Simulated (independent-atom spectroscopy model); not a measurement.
## Angle-resolved photoemission from 3.1 nm InP on Si

Calculated: angle-resolved photoelectron peak ratio of a uniform film on a substrate, with effective attenuation lengths from TPP-2M inelastic mean free paths (nominal band gaps) corrected for elastic scattering by the single-scattering albedo, Dirac-Hartree-Slater cross sections, magic-angle geometry in the dipole approximation. Angles are from the surface normal. Film InP (4.31 g/cm³) on Si (2.33 g/cm³), photon energy 1253.6 eV, peaks In 3d5/2 (film) and Si 2s (substrate).

Attenuation lengths: 1.69 nm for the film peak in the film, 2.18 nm for the substrate peak in the film and 2.33 nm in the substrate.

The ratio is R = R∞·[1 − exp(−d/(L_f cos θ))]/exp(−d/(L_s cos θ)), with L_f and L_s the first two lengths and R∞ = 3.900 the ratio of the bulk signals, which holds the third.

| emission angle (°) | film/substrate ratio |
| --- | --- |
| 0 | 13.6 |
| 10 | 13.9 |
| 20 | 15.2 |
| 30 | 17.7 |
| 40 | 22.6 |
| 45 | 26.9 |
| 50 | 33.5 |
| 55 | 44.5 |
